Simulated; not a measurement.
VCo$_{3}$: computed property card

VCo₃:
```xyz
4
Lattice="3.4659 0.0000 0.0000 0.0000 3.4659 0.0000 0.0000 0.0000 3.4659" Properties=species:S:1:pos:R:3 pbc="T T T"
V      0.0000     0.0000     0.0000
Co     1.7330     1.7330     0.0000
Co     0.0000     1.7330     1.7330
Co     1.7330     0.0000     1.7330
```

Space group Pm-3m (No. 221), Cu3Au type; conventional cell a = b = c = 3.466 Å, α = β = γ = 90.00°.

Method: DFT-PBEsol with PAW potentials. The cell and atoms are relaxed at this level. Other levels are named where they apply.

Cell and energy:

* **Volume per atom**: 10.41 Å³
* **Density**: 9.08 g/cm³
* **Formation energy from the elements (no fitted shifts)**: -0.22 eV/atom

Electronic structure:

- Electronic character = metallic (no gap)
- Density of states at the Fermi level = 0.73 states/eV per atom (mean over ±0.08 eV)

Mechanics:

- Bulk modulus (Birch–Murnaghan fit) = 278 GPa
- Pressure derivative B′ = 4.5
- Elastic constants (relaxed ions, GPa) = C11 = 424, C12 = 205, C44 = 216
- Mechanical stability = stable (all eigenvalues of C positive)
- Hill bulk and shear moduli = 278 and 164 GPa
- Young's modulus = 412 GPa
- Poisson's ratio = 0.25
- Debye temperature from the elastic constants = 644 K

Phonons:

* **Highest zone-centre frequency**: 280 cm⁻¹
* **Zone-centre stability**: no imaginary mode at Γ

The workflow started from a Materials Project entry (that database holds measured and hypothetical structures alike); the Crystallography Open Database copy checked does not list it. With V and Co taken as one species the cell has the higher symmetry Fm-3m, so it may be an ordered model of a mixed-site phase. Its standing as an ambient phase is unchecked. The PBEsol relaxation kept the symmetry of its start. No spin polarisation was allowed. As this level gives no gap, shear constants depend on the k-mesh and smearing (Fermi–Dirac, 0.1 eV here). As this level gives no gap, phonon frequencies hold no LO–TO term and depend on the k-mesh and smearing (Fermi–Dirac, 0.1 eV here). On the denser mesh and wider smearing of the elastic run this cell carries a stress of 0.3 GPa. The references are the lowest solids computed at this level, not always the standard phases.

Potentials: the earlier of the program's two PAW sets. The files were generated under PBE; for other functionals the program regenerates the frozen cores, and for LDA and PBEsol the local potential too.
